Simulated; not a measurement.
The relaxed structure here is a generated cell of NbRu: the first start was made by a random draw of sites in a space group, and the end was not matched to a known phase here, so it may be hypothetical.

A relaxed structure of NbRu. Space group P6/mmm (No. 191). All values below come from PBE (plane waves to 420 eV, PAW, scalar-relativistic).

Space group P6/mmm (No. 191); a = b = 4.499 Å, c = 4.926 Å, α = β = 90.00°, γ = 120.00°

```
atom  site  symmetry       x       y       z
----  ----  --------  ------  ------  ------
Nb      2d      -6m2  0.3333  0.6667  0.5000
Ru      2c      -6m2  0.3333  0.6667  0.0000
```

```yaml
volume_per_atom: 21.59 Å³
band_gap: no gap (metallic)
Density of states at the Fermi level: about 1.8 states/eV/atom (0.05 eV Fermi–Dirac broadening, 12×12×10 k-mesh)
shortest_distances: Nb–Ru 2.46 Å; Nb–Nb 2.60 Å; Ru–Ru 2.60 Å
k-mesh: 12×12×10
```

Band energies at high-symmetry points (eV from the Fermi level; labels of this space group; no spin-orbit coupling), from −5 eV up to 1.0 eV:

```json
[
 {"point": "Γ", "energies": "-3.94 -3.82 -3.82 -2.97 -1.76 -1.76 -1.61 -1.61 -1.35 -1.20 -1.20"},
 {"point": "M", "energies": "-4.22 -4.00 -3.79 -3.52 -3.31 -2.80 -2.77 -2.07 -1.49 -0.75 -0.61 -0.56 0.02 0.70"},
 {"point": "K", "energies": "-4.52 -3.73 -3.73 -3.72 -2.90 -2.90 -2.58 -2.58 -1.78 -0.37 -0.12 -0.12 0.79 0.83 0.83"},
 {"point": "A", "energies": "-3.77 -2.95 -2.52 -2.52 -2.13 -2.13 -1.58 -1.49 -1.49 -0.71 -0.71 -0.49 -0.33 -0.21 -0.21"},
 {"point": "L", "energies": "-3.08 -2.80 -2.79 -2.74 -2.54 -2.05 -1.83 -1.63 -1.43 -1.24 -0.79 -0.78 -0.17 0.04 0.69"},
 {"point": "H", "energies": "-3.40 -3.15 -2.49 -2.49 -2.20 -2.14 -2.14 -2.11 -1.21 -1.21 -0.22 -0.22 -0.07 -0.07 0.24"}
]
```

The calculation was run without spin polarisation, so magnetic order was not tested.

The run could not lose the symmetry of its start: the end is stationary, and may be a saddle point rather than a minimum.
